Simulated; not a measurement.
## How far is this LaSiRu from the hull?

These are results of DFT PBE, scalar-relativistic, plane waves, PAW, not measurements. Settings: cutoff 420 eV, Γ-centred meshes spaced at most about 0.3 Å⁻¹, and about 0.25 Å⁻¹ or finer for metals (2π included), Gaussian smearing. No spin polarisation.

The zero of energy is the elements' standard structures at the same level; no fitted shifts are applied.

Temperature and zero-point effects are left out.

The competitors are the elements and 17 reference phases of this chemical system (from databases or known types, among them La5Ru2, La5Si3, La5Si4, La7Ru3, LaRu2, LaSi, LaSi2, LaSi2Ru), relaxed at the same level; other known phases may be missing.

The candidate was reached from: ErCoC type (Pmmm), changed on relaxing.

```
La Si Ru
1.0
     4.01623    0.00000    0.00000
     0.00000    4.01623    0.00000
     0.00000    0.00000    4.65879
La Si Ru
1 1 1
Direct
  0.00000 0.00000 0.00000
  0.50000 0.50000 0.50000
  0.50000 0.50000 0.00000
```

Q: Where does it stand against these competitors?

A: Not the lowest form: another structure of the same formula lies lower. Its formation energy is -0.232 eV/atom. The lowest competing phase at this composition is this:

| phase | space group | source | share of atoms | ΔE_f (eV/atom) |
| --- | --- | --- | --- | --- |
| LaSiRu | P4/nmm (No. 129) | Materials Project | 1.0000 | -0.781 |

The candidate lies 0.55 eV/atom above this phase. The candidate matches no cell in the subsets of the Crystallography Open Database and the Materials Project at hand. The margin is far too high for a likely synthesis.
